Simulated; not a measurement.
SiSe2 (SiS2 type, space group Ibam)

```
SiSe2
1.0
   -3.15068     4.65079     2.92779
    3.15068    -4.65079     2.92779
    3.15068     4.65079    -2.92779
Se Si
4 2
Direct
  0.87171   0.79484   0.66655
  0.37171   0.70516   0.07686
  0.62829   0.29484   0.92314
  0.12829   0.20516   0.33345
  0.75000   0.75000   0.00000
  0.25000   0.25000   0.00000
```

Scan: atom 2 (Se, nearest neighbour Si at 2.289 Å; its periodic images, 5.9 Å or more away, move with it) is displaced along Cartesian [110], direction (0.707, 0.707, 0.000) in Cartesian axes, by s. The other atoms stay.

These are PBEsol (plane waves to 420 eV, PAW, scalar-relativistic) values and carry that method's errors. k mesh 6×6×6 (Γ-centred), Fermi-Dirac smearing 0.05 eV. E stands for the smeared free energy. SiSe2 was relaxed with its symmetry unable to fall. The zero of ΔE is the undisplaced structure.

```csv
s (Å),ΔE (meV/cell)
-0.230,39.0
-0.184,24.8
-0.138,13.9
-0.092,6.2
-0.046,1.6
0.000,0.0
0.046,1.5
0.092,6.3
0.138,14.4
0.184,26.1
0.230,41.7
```

What force constant k = d²E/ds² at s = 0 does the table give?

1.5 eV/Å². It is the second difference of the nearest points, corrected with the next pair.

With k = 1.46 eV/Å² from the forces, is the well harmonic out to s = 0.230 Å?

½ks² = 38.7 meV/cell against the computed 41.7 meV/cell, so the well is stiffer than harmonic there.

(A displaced cell: forces are minus the slopes of the energy, force constants its curvatures, and phonons follow from these.)
